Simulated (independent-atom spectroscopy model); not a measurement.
Simulated ion backscattering from a thin film (Rutherford cross sections with L'Ecuyer screening, mean atomic weights, no energy loss or resonances); ideal resolution, and atoms about as light as the ion give no peak. Conditions: 0.1 MeV ¹H ions, scattering angle 160°.

Question: Which composition gives this spectrum?

```csv
energy (keV),relative intensity
56.7,0.37
78.3,8.2
92.8,12.0
97.9,100.0
```

In this model the signal per atom, relative to the largest, is 0.00186 for the peak at 56.7, 0.0136 for the peak at 78.3, 0.120 for the peak at 92.8, 1.00 for the peak at 97.9.

A. Li₂CrWO₆
B. Li₄CrW₃O₁₂
C. LiCrW₂O₈
D. Li₇Cr₃W₂O₁₆

Answer: A. Assignments: 56.7 Li, 78.3 O, 92.8 Cr, 97.9 W. Intensity over signal per atom gives Li 0.37/0.00186 ≈ 200, O 8.2/0.0136 ≈ 600, Cr 12.0/0.120 ≈ 100, W 100.0/1.00 ≈ 100, in the ratio 2 : 6 : 1 : 1.
